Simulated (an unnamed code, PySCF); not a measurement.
Task: Name substances whose values fall in all of these windows: atomisation energy 570 to 770 kcal/mol (CCSD(T)/CBS(cc-pV(T+d)Z,cc-pV(Q+d)Z) + [CCSDT(Q) - CCSD(T)]/cc-pV(D+d)Z + core + X2C, the unnamed code); orbital gap 11 to 15 eV (ωB97X/def2-TZVPD, PySCF).

Result: One answer among several that fit: 

| substance | atomisation energy | orbital gap | conditions |
|---|---|---|---|
| H6OSi2 (SMILES [SiH3]O[SiH3]) | 699.0 kcal/mol | 12.61 eV | electronic, to ground-state atoms. No spin-orbit coupling; gas phase, geometry PBE0-D3(BJ)/def2-SVP |
| CH3NOSi (SMILES O=C=N[SiH3]) | 666.0 kcal/mol | 12.50 eV | electronic, to ground-state atoms. No spin-orbit coupling; gas phase, geometry PBE0-D3(BJ)/def2-SVP |

Stability and synthesis are not judged here.
